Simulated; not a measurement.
A structure of GaN relaxed with PBEsol (plane waves to 420 eV, PAW, scalar-relativistic); single points at other levels follow on the same geometry (PAW; HSE06 at 420 eV on a 8×8×8 k-mesh; no spin-orbit coupling). Space group Fm-3m (No. 225).

```yaml
crystal:
  lattice:
    - [0.00000, 2.10996, 2.10996]
    - [2.10996, 0.00000, 2.10996]
    - [2.10996, 2.10996, 0.00000]
  atoms:
    - { symbol: Ga, position: [0.50000, 0.50000, 0.50000] }
    - { symbol: N, position: [0.00000, 0.00000, 0.00000] }
```

```json
[
 {"level": "PBEsol", "gap (eV)": "0.54", "kind": "indirect", "conduction minimum": "X"},
 {"level": "HSE06", "gap (eV)": "(withheld)", "kind": "–", "conduction minimum": "(withheld)"}
]
```

### Question
Complete the blanks.

### Answer

- HSE06, gap (eV): 1.89
- HSE06, conduction minimum: k = (0, -0.5, -0.5)

HSE06 gaps come from a coarse mesh plus a few chosen points, so they may be too large. No spin polarisation in the result.

The run could not lose the symmetry of its start.

It was reached from a disturbed copy of a P4/nmm (No. 129) cell, against which it lies -335 meV/atom.

The relaxed structure has the type that GaN is known to take under pressure; here it was relaxed at zero pressure, from a generated start.
